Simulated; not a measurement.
An unnamed-code run. Input:

Unnamed-code input:
```yaml
crystal:
  lattice:
    - [1.4170562295, -5.0033584949, 0.0]
    - [1.4170562295, 5.0033584949, 0.0]
    - [0.0, 0.0, 4.2810531674]
  atoms:
    - { symbol: Al, position: [0.6501072131, 0.3498927869, 0.25] }
    - { symbol: Pd, position: [0.9085588607, 0.0914411393, 0.25] }
    - { symbol: Al, position: [0.3498927869, 0.6501072131, 0.75] }
    - { symbol: Pd, position: [0.0914411393, 0.9085588607, 0.75] }
kpoints:
  mp_grid: { grid: [15, 15, 10] }
basis: { xc_grid: 2 }
hamiltonian:
  xc: pbe
  pseudopotentials: { paw: { folder: ./paw }, kind: paw }
scf:
  occupations: { method: gaussian, width: 0.1 }
relax:
  f_tol: 0.01
  max_steps: 60
  cell: { stress_tol: 0.015 }
output: { eigenvalues: true }
```

Output (shortened):

```
Relaxation: its limit of steps is 60 (relax.max_steps)
Pseudopotentials: kind: paw
Pseudopotential: Al, paw, valence charge 3
Pseudopotential: Pd, paw, valence charge 18
Functional definition: PBE
Crystal: 4 atoms, lattice volume = 60.706 Å³
Basis set: ecut = 420 eV, 1159 PW (Γ), exchange–correlation on 72×72×60 points (8 copies of the dense FFT grid, shifted against one another)
Bands: 26, of which v1, the nominal top of the filled ones, is band 21 counted from 1 (20 counted from 0)
Symmetry: 8 space group operations
Space group: Cmcm (ITA 63), of the structure as read, at distance tolerance 3.9e-5 Å
k-points: 384 of 2250
Initial density: superposition of atomic densities (chi_scale 0.1, normalization cell, long waves kept (reshape's long-wave potential 0.01 eV rms))
Initial wavefunctions: pseudopotential atomic-orbital guess
Eigensolver: davidson
Functional: x = pbe(κ = 0.804, μ = 0.2195149727645171), c = pbe(β = 0.06672455060314922)
all-band conjugate gradients solve this SCF's bands
SCF 1 converged in 8 iterations: F = -15023.683459 eV  dr2 = 2.71e-8
relax step   1: F+E_penalty+E_count = -15023.68345854 eV  Δ(F+E_penalty+E_count) = +0.000e0 eV  max|allowed force component| = 5.581e-3 eV/Å  Δτ_max = 0.0000 Å  P = -0.022 GPa  Ω = 60.706 Å³  (8 SCF iters, dr2 threshold 1.00e-7 eV, accepted)
density extrapolation: transplant  |δρ|_rms = 6.085e-2 e/Å³  SAD shift = 5.257e-3 e/Å³
Crystal: 4 atoms, lattice volume = 60.677 Å³
Initial density: handed on by an earlier stage of this run
Initial wavefunctions: those handed on with the density
SCF 2 converged in 6 iterations: F = -15023.684080 eV  dr2 = 1.14e-9
relax step   2: F+E_penalty+E_count = -15023.68407997 eV  Δ(F+E_penalty+E_count) = -6.214e-4 eV  max|allowed force component| = 1.103e-2 eV/Å  Δτ_max = 0.0038 Å  P = +0.031 GPa  Ω = 60.677 Å³  energy of the carried Pulay correction = +6.805e-6 eV  (6 SCF …
density extrapolation: transplant  |δρ|_rms = 6.091e-2 e/Å³  SAD shift = 1.002e-2 e/Å³
Crystal: 4 atoms, lattice volume = 60.709 Å³
Basis set: ecut = 420 eV, 1163 PW (Γ), exchange–correlation on 72×72×60 points (8 copies of the dense FFT grid, shifted against one another)
SCF 3 converged in 6 iterations: F = -15023.684658 eV  dr2 = 4.19e-9
relax step   3: F+E_penalty+E_count = -15023.68465769 eV  Δ(F+E_penalty+E_count) = -5.777e-4 eV  max|allowed force component| = 3.990e-3 eV/Å  Δτ_max = 0.0112 Å  P = -0.050 GPa  Ω = 60.709 Å³  energy of the carried Pulay correction = -3.699e-6 eV  (6 SCF …
density extrapolation: transplant  |δρ|_rms = 6.093e-2 e/Å³  SAD shift = 4.402e-3 e/Å³
Crystal: 4 atoms, lattice volume = 60.613 Å³
SCF 4 converged in 6 iterations: F = -15023.684712 eV  dr2 = 9.37e-10
relax step   4: F+E_penalty+E_count = -15023.68471230 eV  Δ(F+E_penalty+E_count) = -5.461e-5 eV  max|allowed force component| = 5.111e-3 eV/Å  Δτ_max = 0.0044 Å  P = +0.190 GPa  Ω = 60.613 Å³  energy of the carried Pulay correction = +2.267e-5 eV  (6 SCF …
density extrapolation: transplant  |δρ|_rms = 6.104e-2 e/Å³  SAD shift = 4.516e-3 e/Å³
Crystal: 4 atoms, lattice volume = 60.708 Å³
SCF 5 converged in 6 iterations: F = -15023.684733 eV  dr2 = 1.76e-10
relax step   5: F+E_penalty+E_count = -15023.68473300 eV  Δ(F+E_penalty+E_count) = -2.070e-5 eV  max|allowed force component| = 4.399e-3 eV/Å  Δτ_max = 0.0012 Å  P = -0.051 GPa  Ω = 60.708 Å³  energy of the carried Pulay correction = -3.935e-6 eV  (6 SCF …
density extrapolation: transplant  |δρ|_rms = 6.095e-2 e/Å³  SAD shift = 2.416e-3 e/Å³
Crystal: 4 atoms, lattice volume = 60.689 Å³
SCF 6 converged in 6 iterations: F = -15023.684747 eV  dr2 = 7.91e-11
relax step   6: F+E_penalty+E_count = -15023.68474740 eV  Δ(F+E_penalty+E_count) = -1.440e-5 eV  max|allowed force component| = 2.413e-4 eV/Å  Δτ_max = 0.0012 Å  P =  0.000 GPa  Ω = 60.689 Å³  energy of the carried Pulay correction = +1.600e-6 eV  (6 SCF …
Crystal: 4 atoms, lattice volume = 60.689 Å³
Initial wavefunctions: pseudopotential atomic-orbital guess (no wavefunctions were taken with the density)
SCF 7 converged in 9 iterations: F = -15023.684745 eV  dr2 = 3.57e-17
relax step   7: F+E_penalty+E_count = -15023.68474467 eV  Δ(F+E_penalty+E_count) = +2.729e-6 eV  max|allowed force component| = 2.000e-4 eV/Å  Δτ_max = 0.0000 Å  P =  0.000 GPa  Ω = 60.689 Å³  stress off target by 3.50e-4 GPa  SCF on the basis re-selected at …
SCF converged after 9 iterations
Stability not checked: this state was not tested for a lower state beside it, because too few of the mixer's solves of this state at the end of the SCF gave a …
Free energy (F): -15023.684745 eV
Harris-Foulkes:  -15023.684745 eV  (|F-HF|=0.00e0)
Internal energy: -15023.676950 eV  (E = F + TS)
E sigma→0 (E₀):  -15023.680847 eV
Entropy (-TS):   -0.007795 eV (-1.949 meV/atom)
Fermi energy:    14.268994 eV
--- Per-component energies (eV) ---
  E_band       = -450.662869
  E_kinetic    = 945.783190
  E_local      = -5493.090516  (includes V_loc(G=0)·N_el)
  E_nonlocal   = 757.691673
  E_hartree    = 2305.312829
  E_xc         = -354.969037
  E_vxc        = -412.198189  (∫ρ·V_xc dr)
  E_paw        = -8559.723876  (= ΣΔE_a)
  E_vpaw       = -859.475150  (= ΣTr[D̂ρ^β])
  E_aug_tail   = 0.000464  (compensation charges beyond the density's cutoff)
  E_ewald      = -4624.681678
  E_smearing   = -0.007795  (= −TS)
  E_closure    = 0.000000  (closes the sum)
  Σ components = -15023.684745   (vs F -15023.684745, Δ=0.00e0)
--- Forces (eV/Å), atoms counted from 1 ---
  atom   1  Al     0.00000000     0.00016921     0.00000000
  atom   2  Pd     0.00000000    -0.00019996     0.00000000
  atom   3  Al     0.00000000    -0.00016921     0.00000000
  atom   4  Pd     0.00000000     0.00019996     0.00000000
  max |Σ_I F_I| component: 0.0 eV/Å
--- Stress (GPa, compression-positive) ---
       -0.000293       0.000000       0.000000
        0.000000      -0.000157       0.000000
        0.000000       0.000000      -0.000350
  P = ⅓ Tr σ = -0.0003 GPa (-0.003 kbar)
  The stress holds the Pulay correction. Without it, at fixed plane waves, as pw.x and ABINIT print it: P = -0.0449 GPa
  The stress includes an estimate of the error left by incomplete SCF convergence (largest component 0.0000 GPa).
--- Band table (eV; the first three rows and the last of 384) ---
  k-point 0: bands = ["-70.7452", "-70.7314", "-36.5605", "-36.4839", "-36.4666", "-36.4170", "-36.3708", "-36.3564", "4.3149", "7.3145", "9.2265", "9.4433", "9.6114", "10.1429", "11.4224", "11.6742", "11.7455", "11.9553", "11.9635", "12.4390", "12.5216", …
  k-point 1: bands = ["-70.7449", "-70.7318", "-36.5598", "-36.4916", "-36.4597", "-36.4171", "-36.3704", "-36.3568", "4.4053", "7.3440", "9.2371", "9.4506", "9.5939", "10.1169", "11.4019", "11.6607", "11.6853", "11.9887", "12.0035", "12.0594", "12.4390", …
  k-point 2: bands = ["-70.7439", "-70.7327", "-36.5576", "-36.5044", "-36.4491", "-36.4176", "-36.3694", "-36.3578", "4.6728", "7.3937", "9.2620", "9.3991", "9.6039", "10.0417", "11.2609", "11.3577", "11.5758", "11.6209", "12.0472", "12.0801", "12.4250", …
  k-point 383: bands = ["-70.7383", "-70.7383", "-36.5407", "-36.5407", "-36.4244", "-36.4244", "-36.3636", "-36.3636", "7.2140", "7.2140", "8.1947", "8.1947", "9.7200", "9.7200", "10.3712", "10.3712", "11.4076", "11.4076", "12.0880", "12.0880", "12.2625", …
  band table: 26 of 26 bands, residual norms ≤ 1.0e-3 eV
--- Relaxed structure (6 steps of the walk, 6 accepted, 1 SCFs on fresh bases) ---
  F+E_penalty+E_count = -15023.68474467 eV   max|allowed force component| = 2.000e-4 eV/Å   (the final SCF, on the basis selected at the relaxed cell)
to start a new deck from the relaxed geometry:
  cell:  # Å, volume = 60.6888 Å³
    - [1.4134062295071785, -5.043043831856449, 0.0]
    - [1.4134062295071785, 5.043043831856449, 0.0]
    - [0.0, 0.0, 4.257146982766919]
  atoms:
    - { symbol: Al, position: [0.6520255471140068, 0.3479744528859932, 0.25] }
    - { symbol: Pd, position: [0.908911322592789, 0.0910886774072111, 0.25] }
    - { symbol: Al, position: [0.3479744528859932, 0.6520255471140068, 0.7499999999999999] }
    - { symbol: Pd, position: [0.0910886774072111, 0.908911322592789, 0.7499999999999999] }
```

Cost: about 6 core-minutes (a rough figure) on shared cores.

The start of the workflow was typed in or built on a structure type; neither database checked (COD, Materials Project) lists it. Whether it is the stable phase at ambient conditions was not checked. The cell was relaxed with PBE under the symmetry of its start; whether a distortion lowers the energy is not shown. No spin polarisation was allowed. Scalar-relativistic: spin–orbit coupling is off unless named, which matters more the heavier the elements.

Potentials: the earlier of the program's two PAW sets.

The unnamed code is a plane-wave DFT program.
